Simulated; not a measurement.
## Is this InCu stable against decomposition?

These are results of DFT PBE, scalar-relativistic, plane waves, PAW, not measurements. Settings: cutoff 420 eV, Γ-centred meshes spaced at most about 0.3 Å⁻¹, and about 0.25 Å⁻¹ or finer for metals (2π included), Gaussian smearing. No spin polarisation.

Formation energies are uncorrected and refer to the elements' standard structures at the same level.

Temperature and zero-point effects are left out.

The competitors are the elements and 7 reference phases of this chemical system (from databases or known types: In2Cu, In3Cu, In3Cu7, In7Cu10, InCu, InCu2, InCu3), relaxed at the same level; some compounds that the Crystallography Open Database lists (In4Cu9) aren't among them, so the margin is a lower bound.

The candidate was reached from: WN type (P-6m2).

```cif
data_structure
_symmetry_space_group_name_H-M 'P-6m2'
_symmetry_Int_Tables_number 187
_cell_length_a 3.9716
_cell_length_b 3.9716
_cell_length_c 2.9333
_cell_angle_alpha 90.000
_cell_angle_beta 90.000
_cell_angle_gamma 120.000
_cell_volume 40.07
loop_
_atom_site_label
_atom_site_type_symbol
_atom_site_symmetry_multiplicity
_atom_site_Wyckoff_symbol
_atom_site_fract_x
_atom_site_fract_y
_atom_site_fract_z
_atom_site_occupancy
In1 In 1 a 0.00000 0.00000 0.00000 1
Cu1 Cu 1 d 0.33333 0.66667 0.50000 1
```

The lowest competing mixture at this composition:

```
  phase    space group             source  share of atoms  ΔE_f (eV/atom)
     In              -            element          0.1500         -0.0017
In7Cu10  C2/m (No. 12)  Materials Project          0.8500          -0.012
```

The lowest database cell of In (-0.0017) lies slightly below the reference, hence the non-zero entry.

Question: What are the hull's energy here, the candidate's formation energy and its margin?

Answer: The hull lies at -0.010 eV/atom, the weighted sum of the last column. The candidate has 0.158 eV/atom, which is at least 168 meV/atom above it. The candidate matches no cell in the subsets of the Crystallography Open Database and the Materials Project at hand. Whether it is a true minimum wasn't tested by phonons.
